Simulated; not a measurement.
How MnRh converges under different mixers and occupations

System: MnRh, an experimental structure (space group P4/mmm); the cell holds 2 atoms. Source: COD entry 1538826; the sample's temperature and pressure aren't taken into account, and it need not be the stable phase.

```yaml
crystal:
  lattice:
    - [2.77893, 0.00000, 0.00000]
    - [0.00000, 2.77893, 0.00000]
    - [0.00000, 0.00000, 3.56000]
  atoms:
    - { symbol: Mn, position: [0.00000, 0.00000, 0.00000] }
    - { symbol: Rh, position: [0.50000, 0.50000, 0.50000] }
```

Numbers behind element symbols give the atom's place in this list.

All numbers below come from DFT, r2SCAN, PAW, plane waves, scalar-relativistic (development build ahead of 0.2.0).

| Item | Value |
| --- | --- |
| Plane-wave cutoff | 500 eV |
| k-point mesh | 10×10×8 (Γ-centred) |
| Occupations | Fermi–Dirac smearing, 0.05 eV |
| Valence electrons | 32 |
| Spin | collinear, starting moments Mn1 4.50, Rh2 1.00 μB |

Moments by site are taken inside atomic spheres; the rest lies between them.

The starting density is a sum of atomic densities. β is the mixing step of the charge; the magnetisation has a step of its own, which the program sets unless it is named.

r2SCAN tends to overstate moments and magnetic energies in itinerant metals. With one magnetic atom in the cell its copies can only be parallel; orders in a larger cell may lie lower. Only one magnetic start was run, with no search, so the state need not be the lowest.

Command:
```sh
dft run input.yaml --threads 2 --pin off --max-ram 5120MiB --backend cpu --events-out ev --progress --plain --runs-dir out
```

Machine: 2 threads of Arm Neoverse V2, on a shared host.

One run per row. The search for lower states is off throughout, and rows that name a mixer don't switch to direct minimisation unless they say so. “A, then B” is a new run with the settings A changed by B. Counts include iterations that the program adds to test a close or to solve more bands, and some failed runs stop two short of their limit.

```csv
settings,iteration limit,outcome,wall time (s),result against the default run
default SCF settings,default,converged in 16 iterations,17,reference
"linear mixing, β 0.05, no preconditioner",60,not converged after 60 iterations,31,slow
"linear mixing, β 0.05, no preconditioner, then β raised to 0.5",60,not converged after 60 iterations,100,cycles
"linear mixing, β 0.05, no preconditioner, then iteration limit raised to 200",200,converged in 200 iterations,99,the same free energy
"linear mixing, β 0.05, no preconditioner, then a switch to direct minimisation allowed after 20 iterations, with a limit of 60",60,converged in 39 iterations,43,the same free energy
"linear mixing, β 0.05, no preconditioner, then Kerker preconditioner added",60,not converged after 60 iterations,30,slow
"Broyden, β 0.7, history 16, no preconditioner",60,converged in 15 iterations,14,the same free energy
"Fermi–Dirac width 0.01 eV, no switch to direct minimisation",60,converged in 17 iterations,15,"free energy shifted by +4.8 meV/atom, zero-width estimate unchanged"
k-point mesh 5x5x4,60,converged in 17 iterations,4.1,"free energy shifted by +29.2 meV/atom, pressure 2.7 GPa against 4.0, moments Mn1 3.70, Rh2 -0.11 μB against Mn1 3.78, Rh2 0.15"
"Fermi–Dirac width 0.003 eV, no switch to direct minimisation",60,converged in 18 iterations,15,"free energy shifted by +5.0 meV/atom, zero-width estimate unchanged"
"Anderson, β 0.5, backtracking line search",60,converged in 15 iterations,14,the same free energy
"Anderson, β 1.0, history 12, no preconditioner",60,converged in 18 iterations,16,the same free energy
"MSR1 mixing, preconditioner none",60,converged in 16 iterations,14,the same free energy
"Broyden, β 0.4, magnetisation mixing 1.6",60,converged in 13 iterations,13,the same free energy
"Broyden, β 0.7, preconditioner Resta",60,converged in 15 iterations,15,"the same free energy, Resta's filter was dropped, as the levels read as a metal's, so the mixing went unfiltered"
```

With the default settings (Broyden mixing, preconditioner none) the run converges, spin-polarised on one atom of the cell, site moments Mn1 3.78, Rh2 0.15 μB, total 3.99 μB per cell, no gap on the k-mesh. At the default threshold and band count the same state takes 13 iterations at best (“Broyden, β 0.4, magnetisation mixing 1.6”) and 200 at worst (“linear mixing, β 0.05, no preconditioner, then iteration limit raised to 200”). 3 of 15 runs gave no result.
